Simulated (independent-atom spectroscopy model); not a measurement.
Simulated ion backscattering from a thin film (Rutherford cross sections with L'Ecuyer screening, mean atomic weights, no energy loss or resonances); ideal resolution, and atoms about as light as the ion give no peak. Conditions: 3 MeV ⁷Li ions, scattering angle 170°.

Q: Which composition gives this spectrum?

```
energy (keV)  relative intensity
         644                 1.5
        2408                16.8
        2623               100.0
```

In this model the signal per atom, relative to the largest, is 0.00920 for the peak at 644, 0.419 for the peak at 2408, 1.00 for the peak at 2623.

A. Pb₅I₂F₈
B. PbIF
C. Pb₃IF₅
D. Pb₄IF₇

A: A. Assignments: 644 F, 2408 I, 2623 Pb. Intensity over signal per atom gives F 1.5/0.00920 ≈ 160, I 16.8/0.419 ≈ 40, Pb 100.0/1.00 ≈ 100, in the ratio 8 : 2 : 5.
